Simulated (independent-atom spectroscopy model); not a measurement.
# Electron backscattering and penetration of BaZnF₄

Material: BaZnF₄, density 5.209 g/cm³ (from a cell in the Crystallography Open Database). Simulated by single-scattering Monte Carlo in a thick homogeneous target (6000 tracks per energy, so values carry statistical noise): Dirac partial-wave elastic cross sections of free atoms and continuous slowing down by the Joy-Luo formula, without straggling or secondary electrons. Tracks are followed down to 3 % of the beam energy or 100 eV, whichever is larger.

Beam tilt 70° from the normal.

```
beam (keV)  backscatter coefficient  mean exit energy / beam energy  depth holding 99 % of tracks (nm)  median deposition depth (nm)  radius holding 90 % of exits (nm)
         7                     0.57                            0.80                                280                            66                                170
        20                     0.59                            0.82                               1500                           390                                960
        25                     0.60                            0.82                               2300                           570                               1400
```

Run: 1.0 s of CPU time on 1 thread of Intel(R) Xeon(R) Processor @ 2.60GHz (shared host), peak memory 0.87 GiB.
